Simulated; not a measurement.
Relaxed-ion elastic tensor of GaAs (CsCl type, Pm-3m) in GPa (Voigt order), DFT-PBEsol with PAW potentials; density 6.61 g/cm³, 18.17 Å³ per atom.

```
64.0  75.3  75.3   0.0   0.0   0.0
75.3  64.0  75.3   0.0   0.0   0.0
75.3  75.3  64.0   0.0   0.0   0.0
 0.0   0.0   0.0  17.8   0.0   0.0
 0.0   0.0   0.0   0.0  17.8   0.0
 0.0   0.0   0.0   0.0   0.0  17.8
```

### Question
Is the crystal mechanically stable?

### Answer
No: the smallest eigenvalue of C is -11.3 GPa.

The cell is a constructed one: a structure type filled with these elements; neither database checked (COD, Materials Project) lists it. It is not the phase usual at ambient conditions (space group No. 216). Symmetry was held in the PBEsol relaxation. At this level the phase is mechanically unstable. As this level gives no gap, shear constants depend on the k-mesh and smearing (Fermi–Dirac, 0.1 eV here). On the denser mesh and wider smearing of the elastic run this cell carries a stress of 0.3 GPa.

Potentials: the earlier of the program's two PAW sets. The files were generated under PBE; for other functionals the program regenerates the frozen cores, and for LDA and PBEsol the local potential too.
